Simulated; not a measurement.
Input file for the program:

Input:
```yaml
crystal:
  lattice:
    - [5.1856718801, 0.0, 0.0]
    - [-2.59283594, 4.4909235838, 0.0]
    - [0.0, 0.0, 4.2847274477]
  atoms:
    - { symbol: Rh, position: [0.3333333333, 0.6666666667, 0.0] }
    - { symbol: Rh, position: [0.6666666667, 0.3333333333, 0.0] }
    - { symbol: Y, position: [0.0, 0.0, 0.0] }
    - { symbol: Rh, position: [0.5, 0.0, 0.5] }
    - { symbol: Rh, position: [0.5, 0.5, 0.5] }
    - { symbol: Rh, position: [0.0, 0.5, 0.5] }
kpoints:
  mp_grid: { grid: [9, 9, 10] }
  band_path:
    path:
      - [[0.0, 0.0, 0.0], [0.5, 0.0, 0.0], [0.3333333333, 0.3333333333, 0.0], [0.0, 0.0, 0.0], [0.0, 0.0, 0.5], [0.5, 0.0, 0.5], [0.3333333333, 0.3333333333, 0.5], [0.0, 0.0, 0.5]]  # Γ-M-K-Γ-A-L-H-A
      - [[0.5, 0.0, 0.5], [0.5, 0.0, 0.0]]  # L-M
      - [[0.3333333333, 0.3333333333, 0.5], [0.3333333333, 0.3333333333, 0.0]]  # H-K
    npoints: 12
hamiltonian:
  xc: r2scan
  pseudopotentials: { kind: paw }
scf:
  n_extra_bands: 12
  convergence: { dr2_threshold: 0.0000000001 }
  occupations: { method: gaussian, width: 0.1 }
checkpoint: { write: metal.run }
output:
  forces: true
  stress: true
  eigenvalues: true
  cutoff_correction: 700 eV
  dos:
    e_range: [-15.0, 12.0]
    de: 0.05
    nscf_kmesh: { grid: [14, 14, 15] }
    projected: { site_lists: { cell: [Rh, Y] } }
```

Output (shortened):

```
Pseudopotential: Rh, paw, valence charge 17
Pseudopotential: Y, paw, valence charge 11
Functional definition: r2SCAN
Crystal: 6 atoms, lattice volume = 99.785 Å³
Basis set: ecut = 500 eV, 2583 PW (Γ), exchange–correlation on 160×160×128 points (64 copies of the dense FFT grid, shifted against one another)
Bands: 60, of which v1, the nominal top of the filled ones, is band 48 counted from 1 (47 counted from 0)
Symmetry: 24 space group operations
Space group: P6/mmm (ITA 191), of the structure as read, at distance tolerance 4.6e-5 Å
k-points: 72 of 810
SCF iter   1: F=—  HF=-35938.018434 eV  |F-HF|=—  |Δ(HF+E_count)|=         —  Δρ=1.58e-2  dr2=2.82e-1  dr2_τ=6.41e-2  ethr=1.77e-3  ⟨swp⟩=5.7  Hψ=14562  notcnv=0  defer=75
preconditioner: auto → Kerker (q_TF=auto, 2.711 Å⁻¹)
SCF iter   2: F=—  HF=-35938.059579 eV  |F-HF|=—  |Δ(HF+E_count)|=   4.11e-2  Δρ=9.56e-3  dr2=1.11e-1  dr2_τ=9.99e-3  ethr=2.94e-4  ⟨swp⟩=2.0  Hψ=5484  notcnv=0  defer=258
SCF iter   3: F=—  HF=-35938.053613 eV  |F-HF|=—  |Δ(HF+E_count)|=   5.97e-3  Δρ=6.03e-3  dr2=5.38e-2  dr2_τ=5.24e-3  ethr=1.16e-4  ⟨swp⟩=1.8  Hψ=4693  notcnv=0  defer=258
SCF iter   4: F=—  HF=-35938.049687 eV  |F-HF|=—  |Δ(HF+E_count)|=   3.93e-3  Δρ=1.63e-3  dr2=2.83e-3  dr2_τ=2.69e-4  ethr=5.61e-5  ⟨swp⟩=1.6  Hψ=4389  notcnv=0  defer=258
SCF iter   5: F=—  HF=-35938.049683 eV  |F-HF|=—  |Δ(HF+E_count)|=   3.49e-6  Δρ=4.95e-4  dr2=7.17e-4  dr2_τ=1.47e-5  ethr=2.95e-6  ⟨swp⟩=2.2  Hψ=6110  notcnv=0  defer=258
SCF iter   6: F=—  HF=-35938.049650 eV  |F-HF|=—  |Δ(HF+E_count)|=   3.36e-5  Δρ=3.87e-4  dr2=2.01e-4  dr2_τ=1.44e-5  ethr=7.47e-7  ⟨swp⟩=2.0  Hψ=6013  notcnv=0  defer=258
SCF iter   7: F=—  HF=-35938.049637 eV  |F-HF|=—  |Δ(HF+E_count)|=   1.31e-5  Δρ=9.66e-5  dr2=1.24e-5  dr2_τ=2.20e-7  ethr=2.09e-7  ⟨swp⟩=2.0  Hψ=5185  notcnv=0  defer=258
SCF iter   8: F=—  HF=-35938.049638 eV  |F-HF|=—  |Δ(HF+E_count)|=   1.27e-6  Δρ=3.32e-5  dr2=2.13e-6  dr2_τ=3.84e-8  ethr=1.29e-8  ⟨swp⟩=2.4  Hψ=5686  notcnv=0  defer=258
SCF iter  13: F=-35938.049638 eV  HF=-35938.049638 eV  |F-HF|=0.00e0  |Δ(HF+E_count)|=  1.89e-10  Δρ=2.62e-7  dr2=7.33e-11  dr2_τ=2.85e-12  ethr=1.00e-12  ⟨swp⟩=8.7  Hψ=16710  notcnv=0
SCF 1 converged in 13 iterations: F = -35938.049638 eV  dr2 = 7.33e-11
NSCF: frozen V_eff on 111 k-points
NSCF: frozen V_eff on 192 k-points
SCF converged after 13 iterations
Free energy (F): -35938.049638 eV
Harris-Foulkes:  -35938.049638 eV  (|F-HF|=0.00e0)
Internal energy: -35938.014534 eV  (E = F + TS)
E sigma→0 (E₀):  -35938.032086 eV
Entropy (-TS):   -0.035104 eV (-5.851 meV/atom)
Estimated correction to a cutoff of 700 eV: -0.007204 eV
Fermi energy:    17.984204 eV
--- Per-component energies (eV) ---
  E_band       = -862.914278
  E_kinetic    = 3173.844484
  E_local      = -10765.986081  (includes V_loc(G=0)·N_el)
  E_nonlocal   = 1831.142661
  E_hartree    = 4000.335639
  E_xc         = -1252.577809
  E_vxc        = -1794.611130  (∫ρ·V_xc dr)
  E_paw        = -20865.160923  (= ΣΔE_a)
  E_vpaw       = -1427.349241  (= ΣTr[D̂ρ^β])
  E_aug_tail   = 0.002978  (compensation charges beyond the density's cutoff)
  E_vtau       = 119.370948  (kinetic-family band-sum trace: ∫τ·v_τ [+ j·A + Jᵃ·Aᵃ] dr)
  E_ewald      = -12057.611732
  E_core_change = -2.003751  (= ΣΔE_core)
  E_smearing   = -0.035104  (= −TS)
  E_closure    =  0.000000  (closes the sum)
  Σ components = -35938.049638   (vs F -35938.049638, Δ=0.00e0)
  [band-id]    e_kinetic+e_local+e_nonlocal+2·e_hartree+e_vxc+e_vpaw+e_augmentation_tail+e_vtau = -862.914104   (vs E_band -862.914278, Δ=1.74e-4)
--- Forces (eV/Å), atoms counted from 1 ---
  atom   1  Rh     0.00000000     0.00000000     0.00000000
  atom   2  Rh     0.00000000     0.00000000     0.00000000
  atom   3  Y      0.00000000     0.00000000     0.00000000
  atom   4  Rh     0.00000000     0.00000000     0.00000000
  atom   5  Rh     0.00000000     0.00000000     0.00000000
  atom   6  Rh     0.00000000     0.00000000     0.00000000
  max |Σ_I F_I| component: 0.0 eV/Å
--- Stress (GPa, compression-positive) ---
        0.006746       0.000000       0.000000
        0.000000       0.006746       0.000000
        0.000000       0.000000       0.007682
  P = ⅓ Tr σ = 0.0071 GPa (0.071 kbar)
--- Band table (eV; the first three rows and the last of 72) ---
  k-point 0: bands = ["-62.6759", "-62.5631", "-62.5631", "-62.3139", "-62.3135", "-30.3279", "-30.1572", "-29.8348", "-29.8348", "-29.7119", "-29.7119", "-29.6450", "-29.4169", "-29.4169", "-29.3842", "-29.3842", "-29.2967", "-29.2846", "-29.2514", …
  k-point 1: bands = ["-62.6746", "-62.5630", "-62.5630", "-62.3149", "-62.3139", "-30.3437", "-30.1376", "-29.8322", "-29.8322", "-29.7282", "-29.7282", "-29.6280", "-29.4162", "-29.4162", "-29.3674", "-29.3674", "-29.3180", "-29.2846", "-29.2549", …
  k-point 2: bands = ["-62.6709", "-62.5630", "-62.5630", "-62.3187", "-62.3138", "-30.3817", "-30.0804", "-29.8254", "-29.8254", "-29.7649", "-29.7649", "-29.5869", "-29.4143", "-29.4143", "-29.3792", "-29.3294", "-29.3294", "-29.2846", "-29.2643", …
  k-point 71: bands = ["-62.6122", "-62.6122", "-62.5630", "-62.3214", "-62.3214", "-30.1289", "-30.1289", "-29.8428", "-29.8203", "-29.8203", "-29.6448", "-29.5741", "-29.5377", "-29.5377", "-29.4013", "-29.4013", "-29.2810", "-29.2750", "-29.2750", …
```

Cost: roughly 2.8 core-minutes on shared cores.

The workflow started from an entry of the Crystallography Open Database (COD). Whether it is the stable phase at ambient conditions was not checked. The cell was relaxed with r²SCAN under the symmetry of its start; its stability against distortions is not shown here. No spin polarisation was allowed. Spin–orbit coupling is left out wherever it is not named.

Potentials: the later of the program's two PAW sets.

The program is a plane-wave DFT code.
